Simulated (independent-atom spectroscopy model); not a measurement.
## X-ray reflectivity of Au / Si

Calculated: specular X-ray reflectivity by Parratt recursion with Névot-Croce roughness and Henke factors; no beam divergence or background; θ is the grazing angle of incidence, not 2θ. Photon energy 8047.8 eV; layers from the top.

```csv
layer,density (g/cm³),thickness (nm),roughness of its top (nm)
Au,18.8,2.71,0.42
Si,2.33,substrate,0.49
```

(θ (°), log₁₀ R): (0.100, -0.02), (0.150, -0.04), (0.200, -0.06), (0.250, -0.18), (0.300, -0.28), (0.350, -0.38), (0.400, -0.47), (0.450, -0.57), (0.500, -0.67), (0.550, -0.76), (0.600, -0.86), (0.650, -0.96), (0.700, -1.06), (0.750, -1.17), (0.800, -1.28), (0.850, -1.39), (0.900, -1.50), (0.950, -1.62), (1.000, -1.74), (1.050, -1.86), (1.100, -1.99), (1.150, -2.13), (1.200, -2.28), (1.250, -2.43), (1.300, -2.60), (1.350, -2.77), (1.400, -2.96), (1.450, -3.17), (1.500, -3.41), (1.550, -3.67), (1.600, -3.96), (1.650, -4.27), (1.700, -4.52), (1.750, -4.57), (1.800, -4.46), (1.850, -4.32), (1.900, -4.21), (1.950, -4.13), (2.000, -4.08), (2.050, -4.05), (2.100, -4.04), (2.150, -4.04), (2.200, -4.06), (2.250, -4.09), (2.300, -4.13), (2.350, -4.18), (2.400, -4.24), (2.450, -4.30), (2.500, -4.37), (2.550, -4.46)

The reflectivity stays below one half from 0.35° on. Away from its ends the grid shows 1 minimum deeper than 0.02 in log₁₀ R, and log₁₀ R is -4.5 at 2.55°.
